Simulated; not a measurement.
Al3SiCN3 in space group P3m1 (No. 156; Pearson symbol hP8) under volume change, DFT-PBEsol with PAW potentials, shape and atoms relaxed at each volume.

| V (Å³/atom) | E − E(relaxed) (meV/atom) | P (GPa) | gap on the k-mesh (eV) |
|---|---|---|---|
| 9.615 | 59.6 | 21.65 | 0.78 |
| 9.932 | 25.2 | 13.37 | 0.71 |
| 10.249 | 6.0 | 6.20 | 0.53 |
| 10.566 | 0.0 | 0.00 | 0.38 |
| 10.883 | 5.4 | -5.35 | 0.24 |
| 11.200 | 20.7 | -9.97 | 0.12 |

**Question.** What does a third-order Birch–Murnaghan fit give for V₀, B₀ and B′?

**Answer.** V₀ = 10.57 Å³/atom, B₀ = 192 GPa, B′ = 3.8.

**Question.** How does the gap respond to pressure near equilibrium?

**Answer.** dE_g/d ln V ≈ -4.7 eV, so dE_g/dP = −(dE_g/d ln V)/B₀ ≈ 25 meV/GPa (for the gap sampled on this mesh).

The start of the workflow was typed in or built on a structure type; neither database checked (COD, Materials Project) lists it. Whether it is the stable phase at ambient conditions was not checked. Symmetry was held in the PBEsol relaxation; whether a distortion lowers the energy is not shown.

Potentials: the earlier of the program's two PAW sets. The files were generated under PBE; for other functionals the program regenerates the frozen cores, and for LDA and PBEsol the local potential too.
